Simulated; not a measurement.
LiBe, a known structure type with other elements, at an estimated volume

```xyz
2
Lattice="0.0000 2.1311 2.1311 2.1311 0.0000 2.1311 2.1311 2.1311 0.0000" Properties=species:S:1:pos:R:3 pbc="T T T"
Li    0.0000    0.0000    0.0000
Be    2.1311    2.1311    2.1311
```

Level: PBE, no spin polarisation; 420 eV; 14×14×14 Γ-centred mesh; fermi-dirac occupations (width 0.1 eV); the program, fixed geometry.

Stress: The pressure is 14.0 GPa (compression positive), so with the atoms held at these fractions the cell would first expand.
Electronic structure: It is a metal, with about 0.36 states/eV a cell as the mean within 0.25 eV of the Fermi level.
Charges: Bader charges in e: Li +0.74, Be -0.74. In the mean Li gives up most and Be takes most.
Formation energy: 0.94 eV an atom against the elements' usual phases (free molecules for gases, crystals otherwise, with no correction for O₂ or N₂), so at this geometry it isn't bound against them. Relaxing would lower it.

Origin: a known structure type with other elements, at an estimated volume, so it need not be a known compound.

The run behind this (2 atoms in its input, 3 SCF iterations) needed 12 s of wall time on one thread (processor not recorded). The program was a development build.
